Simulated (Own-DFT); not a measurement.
# Same atoms, different arrangement: As24Ga24, 48 atoms

These are calculations, not measurements. The program, named Own-DFT, is a retired in-house plane-wave density functional code that no person has reviewed. Each row is one single-point run on a periodic cell that was not relaxed, without spin or spin-orbit coupling.

Settings of every run: PBE; PseudoDojo norm-conserving scalar-relativistic files; cutoff 42 hartree; 4 x 4 x 2 k mesh centred on Gamma; Fermi-Dirac smearing of 0.1 eV.

Known limits, some of them of some rows only: forces on such cells moved up to 12 meV/angstrom on a denser k mesh; forces on such cells passed a denser k mesh, each cell not checked; stress not checked against mesh or cutoff.

All cells hold the same atoms in the same cell, with vectors in Å (5.653, -5.653, 0.000); (0.000, 5.653, -5.653); (11.307, 11.307, 11.307); where a plane is slipped, the third vector is tilted by the slip. Every atom was moved at random from its ideal site; u is the rms move along one axis. E is the free energy of the cell above the lowest run. The arrangements:

- A: twinned zincblende GaAs
- B: zincblende GaAs, one glide plane slipped by 0.50 of a partial step (1.15 Å)
- C: zincblende GaAs, one glide plane slipped by 0.65 of a partial step (1.50 Å)
- D: zincblende GaAs, one glide plane slipped by 1.00 of a partial step (2.31 Å)

| arrangement | u (Å) | E (eV) |
|---|---|---|
| A | 0.0294 | 0.087 |
| A | 0.0302 | 0.093 |
| A | 0.0306 | 0.000 |
| A | 0.0554 | 1.799 |
| A | 0.0604 | 1.668 |
| A | 0.0681 | 3.070 |
| B | 0.0288 | 6.441 |
| B | 0.0311 | 6.647 |
| B | 0.0316 | 6.634 |
| B | 0.0563 | 8.528 |
| B | 0.0618 | 8.064 |
| B | 0.0621 | 9.202 |
| C | 0.0273 | 5.478 |
| C | 0.0306 | 5.405 |
| C | 0.0331 | 5.564 |
| C | 0.0595 | 7.737 |
| C | 0.0631 | 7.546 |
| C | 0.0634 | 7.869 |
| D | 0.0313 | 0.107 |
| D | 0.0321 | 0.229 |
| D | 0.0328 | 0.218 |
| D | 0.0622 | 2.386 |
| D | 0.0633 | 2.434 |
| D | 0.0660 | 2.811 |

Question: once the cost of the random moves is taken out, how do the arrangements rank?

## Worked answer

Fit E = a + b u², with one b for all and one a for each arrangement, and with residuals divided by u², since the noise grows with the moves. Then b = 750 eV/Å², the scatter at u = 0.04 Å is 0.14 eV, and against A:

- B: 6.49 ± 0.06 eV (higher)
- C: 5.43 ± 0.06 eV (higher)
- D: 0.03 ± 0.07 eV (not told apart from A)

These are energies of unrelaxed cells. Relaxing the atoms lowers the strained arrangements most, so the gaps would shrink and small ones could change sign.
